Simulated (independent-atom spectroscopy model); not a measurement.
Model calculation of the refractive index n = 1 − δ + i β from Henke atomic scattering factors, independent atoms; the tables cover 30 eV to 30 keV.

The intended calculation: HoCuPb, density 10.955 g/cm³, photon energy 2984.3 eV.

Problem. This was typed. What does the program do?

```yaml
formula: HoCuPb
density: -10.955   # g/cm3
photon_energy: 2984.3   # eV
```

Solution. It refuses the input: density must be positive. The density has a minus sign. The sound input gives δ = 1.766e-04 and β = 6.062e-05.
